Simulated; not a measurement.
A starting guess for WN:

```yaml
crystal:
  lattice:
    - [2.87000, 0.00000, 0.00000]
    - [-1.43500, 2.48549, 0.00000]
    - [0.00000, 0.00000, 5.60000]
  atoms:
    - { symbol: W, position: [0.00000, 0.00000, 0.00000], spin: 2.0 }
    - { symbol: W, position: [0.00000, 0.00000, 0.50000], spin: 2.0 }
    - { symbol: N, position: [0.33333, 0.66667, 0.25000] }
    - { symbol: N, position: [0.66667, 0.33333, 0.75000] }
```

Task: What pressure does DFT-PBE with PAW potentials find here?

Result: 10.3 GPa.

Task: Cell and atoms are relaxed under the start's symmetry. What changes?

Result: The volume grows by 2.2 % and the energy changes by -24 meV/atom; space group P6_3/mmc. Structure at the end of this first relaxation, on a coarse k-mesh:
```yaml
crystal:
  lattice:
    - [2.85352, 0.00000, 0.00000]
    - [-1.42676, 2.47122, 0.00000]
    - [0.00000, 0.00000, 5.78791]
  atoms:
    - { symbol: W, position: [0.00000, 0.00000, 0.00000] }
    - { symbol: W, position: [0.00000, 0.00000, 0.50000] }
    - { symbol: N, position: [0.33333, 0.66667, 0.25000] }
    - { symbol: N, position: [0.66667, 0.33333, 0.75000] }
```

The start of the workflow was typed in or built on a structure type; neither database checked (COD, Materials Project) lists it. COD files the formula under space group No. 187, 225, so this cell is another polymorph or a model. Its standing as an ambient phase is unchecked. The cell was relaxed with PBE under the symmetry of its start; whether a distortion lowers the energy is not shown. The workflow began spin-polarised and lost its moments. Spin–orbit coupling is left out wherever it is not named.

Potentials: the later of the program's two PAW sets.
